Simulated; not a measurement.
The relaxed structure here is a generated cell of SiNi: the first start was made by placing the elements on the sites of a structure type, and the end was not matched to a known phase here, so it may be hypothetical. Known forms of SiNi include space group No. 62.

One stationary structure of SiNi. Space group Cmme (No. 67). All values below come from PBEsol (plane waves to 420 eV, PAW, scalar-relativistic).

```cif
data_Ni8Si8
_chemical_formula_sum 'Si8 Ni8'
_space_group_name_H-M_alt 'Cmme'
_space_group_IT_number 67
_space_group_name_Hall '-C 2a 2'
_cell_length_a 6.95699
_cell_length_b 7.63757
_cell_length_c 4.17363
_cell_angle_alpha 90.000
_cell_angle_beta 90.000
_cell_angle_gamma 90.000
loop_
_space_group_symop_operation_xyz
  'x, y, z'
  '-x, -y, -z'
  '-x+1/2, -y, z'
  'x+1/2, y, -z'
  'x, -y, -z'
  '-x, y, z'
  '-x+1/2, y, -z'
  'x+1/2, -y, z'
  'x+1/2, y+1/2, z'
  '-x+1/2, -y+1/2, -z'
  '-x, -y+1/2, z'
  'x, y+1/2, -z'
  'x+1/2, -y+1/2, -z'
  '-x+1/2, y+1/2, z'
  '-x, y+1/2, -z'
  'x, -y+1/2, z'
loop_
_atom_site_label
_atom_site_type_symbol
_atom_site_symmetry_multiplicity
_atom_site_Wyckoff_symbol
_atom_site_fract_x
_atom_site_fract_y
_atom_site_fract_z
_atom_site_occupancy
Si1 Si 4 g 0.00000 0.25000 0.23964 1
Si2 Si 4 b 0.25000 0.50000 0.50000 1
Ni1 Ni 8 n 0.33301 0.25000 0.24779 1
```
(The calculation used a cell of 8 atoms; values per cell refer to that cell.)

```json
{
 "volume_per_atom": "13.86 Å³",
 "band_gap": "zero (metallic)",
 "Density of states at the Fermi level": "about 0.54 states/eV/atom (0.05 eV Fermi–Dirac broadening, 9×9×11 k-mesh)",
 "shortest_distances": "Ni–Si 2.26 Å; Ni–Ni 2.32 Å; Si–Si 2.80 Å",
 "k-mesh": "9×9×11"
}
```

Band energies at high-symmetry points (eV from the Fermi level; labels of this space group; no spin-orbit coupling), from −5 eV up to 2.9 eV:

| point | energies |
|---|---|
| Γ | -4.74 -4.68 -4.33 -3.83 -3.62 -3.18 -3.10 -3.01 -2.87 -2.81 -2.51 -2.39 -2.30 -2.22 -2.21 -1.71 -1.62 -1.59 -1.31 -1.21 -0.92 0.57 0.79 1.31 1.86 2.38 2.53 |
| Y | -4.72 -4.62 -4.11 -3.98 -3.86 -3.70 -3.63 -3.56 -3.51 -2.91 -2.79 -2.76 -2.75 -2.62 -2.22 -2.12 -1.99 -1.92 -1.73 -1.60 -1.21 -0.65 1.07 1.35 1.37 1.46 1.57 2.20 2.33 2.86 |
| C0 | -4.77 -4.62 -4.13 -4.04 -3.80 -3.70 -3.61 -3.57 -3.52 -2.94 -2.79 -2.76 -2.75 -2.62 -2.24 -2.10 -2.01 -1.98 -1.74 -1.46 -1.20 -0.63 0.89 1.21 1.23 1.65 1.75 2.07 2.37 2.77 2.85 |
| Σ0 | -4.77 -4.62 -4.13 -4.04 -3.80 -3.70 -3.61 -3.57 -3.52 -2.94 -2.79 -2.76 -2.75 -2.62 -2.24 -2.10 -2.01 -1.98 -1.74 -1.46 -1.20 -0.63 0.89 1.21 1.23 1.65 1.75 2.07 2.37 2.77 2.85 |
| Z | -4.19 -4.19 -3.75 -3.53 -3.41 -3.32 -2.76 -2.68 -2.68 -2.44 -2.26 -2.26 -1.85 -1.78 -1.71 -1.44 -1.14 -1.10 -0.80 -0.77 -0.32 0.32 0.81 1.64 1.80 2.53 |
| A0 | -4.96 -4.28 -3.42 -3.40 -3.23 -3.19 -3.04 -2.98 -2.90 -2.77 -2.74 -2.74 -2.56 -1.99 -1.86 -1.77 -1.64 -1.50 -1.42 -0.86 -0.83 2.17 2.29 2.88 |
| E0 | -4.96 -4.28 -3.42 -3.40 -3.23 -3.19 -3.04 -2.98 -2.90 -2.77 -2.74 -2.74 -2.56 -1.99 -1.86 -1.77 -1.64 -1.50 -1.42 -0.86 -0.83 2.17 2.29 2.88 |
| T | -4.96 -4.28 -3.40 -3.37 -3.21 -3.20 -2.97 -2.94 -2.87 -2.83 -2.76 -2.74 -2.68 -1.99 -1.87 -1.79 -1.64 -1.50 -1.42 -0.85 -0.82 2.48 2.59 2.70 2.73 |

No spin polarisation in the result. A magnetic state may lie lower.

The run could not lose the symmetry of its start: the end is stationary, and may be a saddle point rather than a minimum.

It was reached from a disturbed copy of a P4₂/mmc (No. 131) cell (AFLOW prototype AB_tP4_131_c_e (B17, as in PtS)), against which it lies -0.20 eV/atom.
